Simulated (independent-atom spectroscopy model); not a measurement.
**Electron backscattering and penetration of Nd₅Te₂Cl₃O₁₀**

Material: Nd₅Te₂Cl₃O₁₀, density 5.508 g/cm³ (from a DFT-relaxed cell). Monte Carlo simulation with 6000 electron tracks, free-atom Dirac elastic cross sections and the Joy-Luo stopping power; no straggling, secondaries or channelling.

Beam tilt 0° from the normal.

| beam (keV) | backscatter coefficient | mean exit energy / beam energy | depth holding 99 % of tracks (nm) | median deposition depth (nm) | radius holding 90 % of exits (nm) |
| --- | --- | --- | --- | --- | --- |
| 7 | 0.35 | 0.72 | 330 | 98 | 170 |
| 15 | 0.36 | 0.73 | 1100 | 320 | 580 |
| 25 | 0.37 | 0.73 | 2400 | 750 | 1300 |

Run: 1.5 s of CPU time on 1 thread of Intel(R) Xeon(R) Processor @ 2.60GHz (shared host), peak memory 0.87 GiB.
